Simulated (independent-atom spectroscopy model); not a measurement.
**LiCuP₂O₆: ion backscattering**

Material: LiCuP₂O₆, density 2.991 g/cm³ (from a DFT-relaxed cell). Calculated for a thin film: kinematic factor at the mean atomic weight, Rutherford cross section in the laboratory frame with L'Ecuyer screening, area = atoms × cross section. Energy loss, isotope splitting and nuclear resonances are left out, resolution is ideal, and atoms about as light as the ion give no peak.

Conditions: 2 MeV ⁴He ions, scattering angle 160°.

| energy (keV) | assignment | relative intensity | kinematic factor | cross section (b/sr) |
| --- | --- | --- | --- | --- |
| 155 | Li | 0.50 | 0.0773 | 0.00575 |
| 742 | O | 40.9 | 0.3708 | 0.0780 |
| 1208 | P | 52.4 | 0.6040 | 0.300 |
| 1566 | Cu | 100.0 | 0.7830 | 1.14 |
